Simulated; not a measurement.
Relaxed-ion elastic tensor of Gd (fcc (Cu type), Fm-3m) in GPa (Voigt order), the unnamed program at the r²SCAN level (PAW); density 7.55 g/cm³, 34.57 Å³ per atom.

|  | 1 | 2 | 3 | 4 | 5 | 6 |
|---|---|---|---|---|---|---|
| 1 | 48.3 | 28.9 | 28.9 | 0.0 | 0.0 | 0.0 |
| 2 | 28.9 | 48.3 | 28.9 | 0.0 | 0.0 | 0.0 |
| 3 | 28.9 | 28.9 | 48.3 | 0.0 | 0.0 | 0.0 |
| 4 | 0.0 | 0.0 | 0.0 | 33.1 | 0.0 | 0.0 |
| 5 | 0.0 | 0.0 | 0.0 | 0.0 | 33.1 | 0.0 |
| 6 | 0.0 | 0.0 | 0.0 | 0.0 | 0.0 | 33.1 |

Problem. Is the crystal mechanically stable?

Solution. Yes: the smallest eigenvalue of C is 19.3 GPa.

Problem. Work out the Voigt, Reuss and Hill averages.

Solution. K_V = 35.4, K_R = 35.4, K_H = 35.4; G_V = 23.7, G_R = 16.8, G_H = 20.3 GPa.

Problem. Give Young's modulus, Poisson's ratio, Pugh's ratio and the universal anisotropy index.

Solution. E = 9KG/(3K + G) = 51.0 GPa; ν = 0.26; K/G = 1.75 (near the Pugh limit of 1.75, no verdict); A_U = 5G_V/G_R + K_V/K_R − 6 = 2.06.

Problem. Estimate the sound speeds and the Debye temperature.

Solution. v_l = √((K + 4G/3)/ρ) = 2870 m/s, v_t = √(G/ρ) = 1640 m/s, mean 1820 m/s; Θ = (h/k)(3n/4πV)^(1/3) v_m = 166 K.

Problem. Give the Zener ratio and Young's modulus along [100], [110] and [111].

Solution. A = 2C44/(C11 − C12) = 3.42; 1/E = S11 − 2(S11 − S12 − S44/2)Γ with Γ = 0, 1/4, 1/3 gives 26.6, 51.8, 75.7 GPa.

The workflow started from a Materials Project entry (that database holds measured and hypothetical structures alike); the Crystallography Open Database copy checked does not list it. It is not the phase usual at ambient conditions (space group No. 194). The cell was relaxed with r²SCAN under the symmetry of its start; whether a distortion lowers the energy is not shown. The final state is ferromagnetic, chosen from 3 collinear starts compared on coarse meshes (ties went to the first, and starts can fall back to one state), not a proven ground state. The 4f shell is in the valence, and the state reached may lie above the lowest one. Other orbital occupations within this spin state were not tried. No Hubbard U is applied. As this level gives no gap, shear constants depend on the k-mesh and smearing (Fermi–Dirac, 0.1 eV here). Spin–orbit coupling is left out wherever it is not named.

Potentials: the earlier of the program's two PAW sets. The files were generated under PBE; for other functionals the program regenerates the frozen cores, and for LDA and PBEsol the local potential too.
